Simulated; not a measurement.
CsCdF3:
```xyz
5
Lattice="4.4616 0.0000 0.0000 0.0000 4.4616 0.0000 0.0000 0.0000 4.4616" Properties=species:S:1:pos:R:3 pbc="T T T"
Cs     0.0000     0.0000     0.0000
Cd     2.2308     2.2308     2.2308
F      0.0000     2.2308     2.2308
F      2.2308     0.0000     2.2308
F      2.2308     2.2308     0.0000
```

Relaxed with PBEsol.

Give charges and volumes of the independent atoms from Bader basins, plane-wave PAW PBEsol.



| atom | Bader charge (e) | Bader volume (Å³) |
|---|---|---|
| Cs1 | +0.90 | 31.2 |
| Cd2 | +1.42 | 14.1 |
| F3 | -0.77 | 14.5 |

Space group Pm-3m (cubic perovskite). The first step of the workflow began from a Materials Project structure, measured or hypothetical; the Crystallography Open Database copy checked does not list it. Whether it is the stable phase at ambient conditions was not checked. The PBEsol relaxation kept the symmetry of its start; its stability against distortions is not shown here. Spin–orbit coupling is left out wherever it is not named.

Potentials: the later of the program's two PAW sets.
